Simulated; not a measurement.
Values for one crystal, relaxed and computed with r²SCAN in a plane-wave PAW code; other levels are named.

- Volume per atom = 11.53 Å³
- Electronic character = metallic (no gap)
- Bulk modulus (Birch–Murnaghan fit) = 242 GPa
- Pressure derivative B′ = 4.5
- Density of states at the Fermi level = 0.17 states/eV per atom (mean over ±0.08 eV)
- Formation energy from the elements (no fitted shifts) = -0.33 eV/atom

Which compound is it?
A. Ti2AlGe3, Amm2 (Pearson symbol oS12)
B. AlN, CsCl type
C. AlBW, Cmcm (W on 4c, Al on 4c, B on 4c)
D. Lu2AlSi2, Immm (Lu on 4j, Al on 2a, Si on 4h)

C, AlBW, Cmcm (W on 4c, Al on 4c, B on 4c)

The workflow started from an entry of the Crystallography Open Database (COD, 293 K). Whether it is the stable phase at ambient conditions was not checked. Symmetry was held in the r²SCAN relaxation; its stability against distortions is not shown here. No spin polarisation was allowed. The references are the lowest solids computed at this level, not always the standard phases. Spin–orbit coupling is left out wherever it is not named.

Potentials: the later of the program's two PAW sets.
